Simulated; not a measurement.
A starting guess for TlBr:

```
CELL_PARAMETERS angstrom
      0.00000     3.69882     3.69882
      3.69882     0.00000     3.69882
      3.69882     3.69882     0.00000
ATOMIC_POSITIONS crystal
  Br 0.75000 0.75000 0.75000
  Tl 0.00000 0.00000 0.00000
```

Question: What pressure does plane-wave PAW PBE find here?

Answer: 0.5 GPa.

Question: Cell and atoms are relaxed under the start's symmetry. What changes?

Answer: The volume grows by 4.2 % and the energy changes by -3 meV/atom; space group F-43m. Structure at the end of this first relaxation, on a coarse k-mesh:
```
CELL_PARAMETERS angstrom
      0.00000     3.75002     3.75002
      3.75002     0.00000     3.75002
      3.75002     3.75002     0.00000
ATOMIC_POSITIONS crystal
  Br 0.75000 0.75000 0.75000
  Tl 0.00000 0.00000 0.00000
```

The cell is a constructed one: a structure type filled with these elements; neither database checked (COD, Materials Project) lists it. COD files the formula under space group No. 221, so this cell is another polymorph or a model. Its standing as an ambient phase is unchecked. Symmetry was held in the PBE relaxation; its stability against distortions is not shown here. Spin–orbit coupling is left out wherever it is not named.

Potentials: the later of the program's two PAW sets.
